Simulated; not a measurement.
## NaAl$_{3}$: what symmetry allows forces and stress to be

```
Na Al
1.0
     4.14678    0.00000   -0.13330
     0.00000    3.91420    0.00000
    -0.13330    0.00000    4.18801
Na Al
1 3
Cartesian
  0.0000 0.3450 0.0000
  -0.0666 2.0274 2.0940
  2.0067 -0.2572 2.0274
  2.0734 1.7990 -0.0666
```

The calculation used DFT PBEsol, scalar-relativistic, plane waves, PAW.

Settings: cutoff 420 eV, Γ-centred mesh 10×10×10 on the computed 4-atom cell, Gaussian smearing of 0.10 eV; no spin polarisation.

This distorted cell has space group P2, with 2 operations.

Problem. Without a calculation: in which directions can each atom feel a force?

Solution. A force must be left unchanged by every operation that keeps its atom in place, so it lies in the space that those operations leave fixed. Atoms that the group maps onto each other feel forces of one size.
| atom | site symmetry | operations at the site | equivalent to atom | allowed force (Cartesian) |
| --- | --- | --- | --- | --- |
| Na1 | 2 | 2 | 1 | along (0.00, 1.00, 0.00) |
| Al2 | 2 | 2 | 2 | along (0.00, 1.00, 0.00) |
| Al3 | 2 | 2 | 3 | along (0.00, 1.00, 0.00) |
| Al4 | 2 | 2 | 4 | along (0.00, 1.00, 0.00) |

That leaves 4 independent force components of 12, tied by 1 condition that the forces sum to zero, so 3 remain. A relaxation in this cell that keeps the symmetry moves the atoms in these directions alone.

Problem. And the stress tensor?

Solution. It must be invariant under the point group, which leaves 4 independent components: yz, xy vanish.

Problem. Do the computed values obey this?

Solution. Yes. Forces (eV/Å):
```
Na1  0.000 -2.274  0.000
Al2  0.000  0.058  0.000
Al3  0.000  0.855  0.000
Al4  0.000  1.361  0.000
```

Stress (GPa, compression positive, xx yy zz yz xz xy): 11.11 9.72 4.75 0.00 1.82 0.00. The program imposes the same operations on density, forces and stress, so this confirms the analysis and is no independent test of the calculation.

The PBEsol single point behind this (4 atoms in its input) took 47 s of wall time on one thread (processor not recorded). Launch command: `dft run input.yaml --threads 1 --pin off --max-ram 1331MiB --backend cpu --events-out ev --progress --plain --runs-dir out`. The program was a development build.
